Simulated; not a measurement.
Te2Pt in space group P-3m1 (No. 164; Te on 2d, Pt on 1a) under volume change, LDA in a plane-wave PAW code, shape and atoms relaxed at each volume.

```json
[
 {"V (Å³/atom)": "21.610", "E − E(relaxed) (meV/atom)": "?", "P (GPa)": "?"},
 {"V (Å³/atom)": "22.323", "E − E(relaxed) (meV/atom)": "21.4", "P (GPa)": "5.34"},
 {"V (Å³/atom)": "23.035", "E − E(relaxed) (meV/atom)": "4.7", "P (GPa)": "2.28"},
 {"V (Å³/atom)": "23.747", "E − E(relaxed) (meV/atom)": "0.0", "P (GPa)": "0.00"},
 {"V (Å³/atom)": "24.460", "E − E(relaxed) (meV/atom)": "3.8", "P (GPa)": "-1.63"},
 {"V (Å³/atom)": "25.172", "E − E(relaxed) (meV/atom)": "13.7", "P (GPa)": "-2.74"},
 {"V (Å³/atom)": "25.885", "E − E(relaxed) (meV/atom)": "?", "P (GPa)": "?"}
]
```

Task: Complete the blanks.

Result: 
- 25.885, E − E(relaxed) (meV/atom): 27.5
- 25.885, P (GPa): -3.41
- 21.610, E − E(relaxed) (meV/atom): 53.3
- 21.610, P (GPa): 9.13

Task: What does a third-order Birch–Murnaghan fit give for V₀, B₀ and B′?

Result: V₀ = 23.76 Å³/atom, B₀ = 62.7 GPa, B′ = 9.6.

The cell was relaxed with LDA under the symmetry of its start; of distortions, only those at the zone centre were tested. The run is not spin-polarised. A crystal of weakly bound layers computed without a dispersion correction: the cell and the soft elastic constants depend strongly on that. Spin–orbit coupling is left out wherever it is not named.

Potentials: the earlier of the program's two PAW sets. The files were generated under PBE; for other functionals the program regenerates the frozen cores, and for LDA and PBEsol the local potential too.
